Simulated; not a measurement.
SiO2:
```
CELL_PARAMETERS angstrom
      5.05939     0.00000     0.00000
     -2.52970     4.38156     0.00000
      0.00000     0.00000     5.54081
ATOMIC_POSITIONS crystal
  Si 0.00000 0.50000 0.33333
  Si 0.50000 0.00000 0.00000
  Si 0.50000 0.50000 0.66667
  O  0.58350 0.79175 0.83333
  O  0.79175 0.58350 0.50000
  O  0.20825 0.79175 0.16667
  O  0.41650 0.20825 0.83333
  O  0.20825 0.41650 0.50000
  O  0.79175 0.20825 0.16667
```

Relaxed with r²SCAN.

Problem. Give charges and volumes of the independent atoms from Bader basins, DFT-r²SCAN with PAW potentials.

Solution. 

| atom | Bader charge (e) | Bader volume (Å³) |
|---|---|---|
| Si1 | +3.37 | 2.7 |
| O4 | -1.69 | 19.1 |

Space group P6_422. This is a known high-temperature phase of the composition, computed here at zero pressure and temperature. The cell was relaxed with r²SCAN under the symmetry of its start; whether a distortion lowers the energy is not shown.

Potentials: the later of the program's two PAW sets.
